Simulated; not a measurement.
RaAg (CsCl-type structure)

The computed numbers are results of PBE, scalar-relativistic (no spin polarisation) in a plane-wave PAW code at 600 eV, Γ-centred 8×8×8 mesh, 0.05 eV Gaussian smearing; PAW files: the program's generated set soft_2.

```
Ra Ag
1.0
     4.24524    0.00000    0.00000
     0.00000    4.24524    0.00000
     0.00000    0.00000    4.24524
Ra Ag
1 1
Direct
  0.00000 0.00000 0.00000
  0.50000 0.50000 0.50000
```

The structure was built from a prototype; whether the compound forms in it isn't claimed.

The cell above was scaled in volume, its shape and atoms being fixed by the lattice's symmetry. Energies are counted from the cell above.

The cell is relaxed to zero pressure at this level.

```tsv
V (Å³/atom)	ΔE (meV/atom)	P (GPa)
36.15	8.2	1.34
36.72	4.1	0.92
37.49	?	?
38.25	0.0	-0.03
39.02	1.1	-0.43
39.78	4.1	-0.80
40.93	11.6	-1.26
42.08	22.2	-1.65
```

Q: Fill in the withheld row.

A: ΔE (meV/atom): 0.9, P (GPa): 0.42.

Q: What do the points give for the equilibrium volume, the bulk modulus and its pressure derivative (third-order Birch–Murnaghan)?

A: V0 = 38.20 Å³/atom, B0 = 22 GPa, B0′ = 4.5.

B0·V0 = 21.6 GPa × 38.20 Å³ = 5.14 eV/atom sets the scale: near the minimum ΔE ≈ ½ B0 V0 x², with x = V/V0 − 1, and a pressure of 0.22 GPa squeezes the volume by about 1 %. At the ends of the curve: x = −5.4 % predicts 7.4 meV/atom and the run gives 8.2; x = +10.1 % predicts 26.5 meV/atom and the run gives 22.2. The curve is steeper than the parabola on the compressed side and flatter on the expanded side: the bulk modulus rises with pressure.

Spin–orbit coupling, which matters for such heavy elements, is left out. The run is a metal.

Run times: 8 of the runs behind this (PBE single point; inputs of 2 atoms) took 7.3 to 33 s of wall time each (median 8.1 s), on 2 threads (processor not recorded). The program was a development build.
